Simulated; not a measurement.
SiO2:
Space group Pbcn (No. 60); a = 4.081 Å, b = 5.041 Å, c = 4.496 Å, α = β = γ = 90.00°

| atom | site | symmetry | x | y | z |
|---|---|---|---|---|---|
| Si | 4c | .2. | 0.0000 | 0.1521 | 0.2500 |
| O | 8d | 1 | 0.2684 | 0.3828 | 0.0802 |

Relaxed at zero pressure with the unnamed program at the PBEsol level (PAW).

The volume is raised by 6 % and shape and atoms relax at that volume. What pressure results, and how do the axes share the change?

-15.8 GPa; a 2.2 %, b 2.0 %, c 1.7 %; the energy rises by 24 meV/atom.

The gap sampled on the k-mesh is 5.64 eV before. And after?

4.68 eV.

Give the new structure.


Space group Pbcn (No. 60); a = 4.1722 Å, b = 5.1407 Å, c = 4.5710 Å, α = 90.00°, β = 90.00°, γ = 90.00°

```
atom  site  symmetry       x       y       z
----  ----  --------  ------  ------  ------
Si      4c       .2.  0.0000  0.1513  0.2500
O       8d         1  0.2713  0.3817  0.0794
```

The phase is kept; no other phase was compared at this pressure.

The workflow started from a Materials Project entry (that database holds measured and hypothetical structures alike); the Crystallography Open Database copy checked does not list it. It is not the phase usual at ambient conditions (space group No. 92, 152, 154). Symmetry was held in the PBEsol relaxation; its stability against distortions is not shown here.

Potentials: the earlier of the program's two PAW sets. The files were generated under PBE; for other functionals the program regenerates the frozen cores, and for LDA and PBEsol the local potential too.
